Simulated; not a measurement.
An unreduced description of a crystal follows.

```cif
data_Mn4
_chemical_formula_sum 'Mn4'
_space_group_name_H-M_alt 'P 1'
_space_group_IT_number 1
_cell_length_a 8.57640
_cell_length_b 4.95159
_cell_length_c 3.50131
_cell_angle_alpha 135.000
_cell_angle_beta 144.736
_cell_angle_gamma 54.736
loop_
_space_group_symop_operation_xyz
  'x, y, z'
loop_
_atom_site_label
_atom_site_type_symbol
_atom_site_fract_x
_atom_site_fract_y
_atom_site_fract_z
_atom_site_occupancy
Mn1 Mn 0.74363 0.79859 0.67177 1
Mn2 Mn 0.99363 0.79859 0.67177 1
Mn3 Mn 0.49363 0.29859 0.67177 1
Mn4 Mn 0.24363 0.29859 0.67177 1
```

Q: Determine the space group and list the independent atoms.

A: Cubic, point group m-3m, Pearson symbol cF8, diamond structure; the primitive cell holds 2 atoms. Sites, in one of the equivalent choices of origin:

Space group Fd-3m, origin choice 1 (No. 227); a = b = c = 4.9516 Å, α = β = γ = 90.00°

```
atom  site  symmetry       x       y       z
----  ----  --------  ------  ------  ------
Mn      8a      -43m  0.0000  0.0000  0.0000
```

Relaxed structure: PBE, not spin-polarised, no dispersion term. The cell is a decorated prototype, which may or may not be a known phase. By spglib and pymatgen, symprec 0.01 Å.
